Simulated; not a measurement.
Input:

Input:
```yaml
crystal:
  lattice:
    - [2.6053857439, 0.0, 0.0]
    - [-1.302692872, 2.2563302409, 0.0]
    - [0.0, 0.0, 2.8003426119]
  atoms:
    - { symbol: C, position: [0.5, 0.0, 0.0] }
    - { symbol: C, position: [0.0, 0.5, 0.6666666667] }
    - { symbol: C, position: [0.5, 0.5, 0.3333333333] }
kpoints:
  mp_grid: { grid: [12, 12, 10] }
  band_path:
    path:
      - [[0.0, 0.0, 0.0], [0.5, 0.0, 0.0], [0.3333333333, 0.3333333333, 0.0], [0.0, 0.0, 0.0], [0.0, 0.0, 0.5], [0.5, 0.0, 0.5], [0.3333333333, 0.3333333333, 0.5], [0.0, 0.0, 0.5]]  # Γ-M-K-Γ-A-L-H-A
      - [[0.5, 0.0, 0.5], [0.5, 0.0, 0.0]]  # L-M
      - [[0.3333333333, 0.3333333333, 0.5], [0.3333333333, 0.3333333333, 0.0]]  # H-K
      - [VBM, CBM]
    npoints: 12
basis: { xc_grid: 2 }
hamiltonian:
  xc: pbe
  pseudopotentials: { kind: paw }
scf:
  n_extra_bands: 8
  convergence: { dr2_threshold: 0.0000000001 }
  occupations: { method: fixed }
checkpoint: { write: static.run }
output:
  forces: true
  stress: true
  eigenvalues: true
  cutoff_correction: 700 eV
  dos:
    e_range: [-15.0, 12.0]
    de: 0.05
    nscf_kmesh: { grid: [18, 18, 15] }
    projected: { site_lists: { cell: [C] } }
```

Output (shortened):

```
Pseudopotential: C, paw, valence charge 4
Functional definition: PBE
Crystal: 3 atoms, lattice volume = 16.462 Å³
Basis set: ecut = 420 eV, 327 PW (Γ), exchange–correlation on 36×36×40 points (8 copies of the dense FFT grid, shifted against one another)
Bands: 14, of which v1, the nominal top of the filled ones, is band 6 counted from 1 (5 counted from 0)
Symmetry: 12 space group operations
Space group: P6222 (ITA 180), of the structure as read, at distance tolerance 2.5e-5 Å
k-points: 114 of 1440 (time reversal used)
SCF iter   1: F=—  HF=-749.071962 eV  |F-HF|=—  |Δ(HF+E_count)|=         —  Δρ=5.73e-3  dr2=2.69e-3  ethr=1.77e-3  ⟨swp⟩=4.0  Hψ=7196  notcnv=0  defer=650
preconditioner: auto → none
SCF iter   2: F=—  HF=-749.071265 eV  |F-HF|=—  |Δ(HF+E_count)|=   6.98e-4  Δρ=2.49e-3  dr2=4.26e-4  ethr=2.24e-5  ⟨swp⟩=2.0  Hψ=2752  notcnv=0  defer=682
SCF iter   3: F=—  HF=-749.071269 eV  |F-HF|=—  |Δ(HF+E_count)|=   4.17e-6  Δρ=2.65e-4  dr2=1.80e-6  ethr=3.55e-6  ⟨swp⟩=3.0  Hψ=2249  notcnv=0  defer=682
SCF iter   4: F=—  HF=-749.071264 eV  |F-HF|=—  |Δ(HF+E_count)|=   5.14e-6  Δρ=4.93e-5  dr2=7.52e-8  ethr=1.50e-8  ⟨swp⟩=2.6  Hψ=2039  notcnv=0  defer=272
SCF iter   5: F=—  HF=-749.071264 eV  |F-HF|=—  |Δ(HF+E_count)|=   1.44e-7  Δρ=1.96e-6  dr2=3.49e-10  ethr=6.27e-10  ⟨swp⟩=2.2  Hψ=1992  notcnv=0  defer=272
SCF iter   6: F=-749.071264 eV  HF=-749.071264 eV  |F-HF|=2.27e-13  |Δ(HF+E_count)|=  1.04e-10  Δρ=8.53e-8  dr2=2.82e-13  ethr=1.00e-12  ⟨swp⟩=9.1  Hψ=8081  notcnv=0
SCF 1 converged in 6 iterations: F = -749.071264 eV  dr2 = 2.82e-13
NSCF: frozen V_eff on 28 k-points
NSCF: frozen V_eff on 28 k-points
NSCF: frozen V_eff on 28 k-points
NSCF: frozen V_eff on 28 k-points
NSCF: frozen V_eff on 3 k-points
NSCF: frozen V_eff on 15 k-points
NSCF: frozen V_eff on 8 k-points
NSCF: frozen V_eff on 8 k-points
NSCF: frozen V_eff on 8 k-points
NSCF: frozen V_eff on 8 k-points
NSCF: frozen V_eff on 5 k-points
NSCF: frozen V_eff on 124 k-points
NSCF: frozen V_eff on 296 k-points
SCF converged after 6 iterations
Free energy (F): -749.071264 eV
Harris-Foulkes:  -749.071264 eV  (|F-HF|=2.27e-13)
Internal energy: -749.071264 eV  (E = F + TS)
E sigma→0 (E₀):  -749.071264 eV
Estimated correction to a cutoff of 700 eV: -0.011154 eV
Fermi energy:    14.649005 eV
--- Per-component energies (eV) ---
  E_band       = 64.072482
  E_kinetic    = 271.442509
  E_local      = -143.589304  (includes V_loc(G=0)·N_el)
  E_nonlocal   = 79.839203
  E_hartree    = 27.664784
  E_xc         = -145.126679
  E_vxc        = -180.193102  (∫ρ·V_xc dr)
  E_paw        = -296.691444  (= ΣΔE_a)
  E_vpaw       = -18.756419  (= ΣTr[D̂ρ^β])
  E_aug_tail   = 0.000025  (compensation charges beyond the density's cutoff)
  E_ewald      = -542.610359
  E_smearing   =  0.000000  (= −TS)
  E_closure    = 0.000000  (closes the sum)
  Σ components = -749.071264   (vs F -749.071264, Δ=0.00e0)
  [band-id]    e_kinetic+e_local+e_nonlocal+2·e_hartree+e_vxc+e_vpaw+e_augmentation_tail = 64.072482   (vs E_band 64.072482, Δ=-7.22e-7)
--- Forces (eV/Å), atoms counted from 1 ---
  atom   1  C      0.00000000     0.00000000     0.00000000
  atom   2  C      0.00000000     0.00000000     0.00000000
  atom   3  C      0.00000000     0.00000000     0.00000000
  max |Σ_I F_I| component: 3.70e-16 eV/Å
--- Stress (GPa, compression-positive) ---
        0.000132       0.000000       0.000000
        0.000000       0.000132       0.000000
        0.000000       0.000000      -0.015146
  P = ⅓ Tr σ = -0.0050 GPa (-0.050 kbar)
--- Band table (eV; the first three rows and the last of 114) ---
  k-point 0: bands = ["-7.8106", "6.6078", "6.6078", "8.0692", "12.7725", "12.7725", "21.4726", "21.4726", "24.0213", "24.3844", "24.3844", "25.5846", "27.6739", "32.9520"]
  k-point 1: bands = ["-7.6560", "4.1335", "8.2226", "9.0621", "12.7009", "12.9574", "21.1569", "22.0251", "22.3427", "23.8756", "25.0991", "26.1056", "27.8744", "31.6244"]
  k-point 2: bands = ["-7.1926", "1.7728", "8.6765", "11.3015", "12.7465", "13.1621", "20.4495", "21.0738", "22.7272", "23.4937", "23.8734", "27.0160", "28.4454", "30.8852"]
  k-point 113: bands = ["2.1563", "2.4705", "2.4705", "2.7872", "6.6060", "6.6060", "23.3756", "25.0696", "25.0696", "25.3103", "25.3103", "25.8507", "38.1295", "40.4553"]
```

Cost: about 9 core-seconds (a rough figure) on shared cores.

Space group P6_222. The start of the workflow was typed in or built on a structure type; neither database checked (COD, Materials Project) lists it. It is not the phase usual at ambient conditions (space group No. 194, 227). Symmetry was held in the PBE relaxation; its stability against distortions is not shown here.

Potentials: the later of the program's two PAW sets.

The program is a plane-wave DFT code.
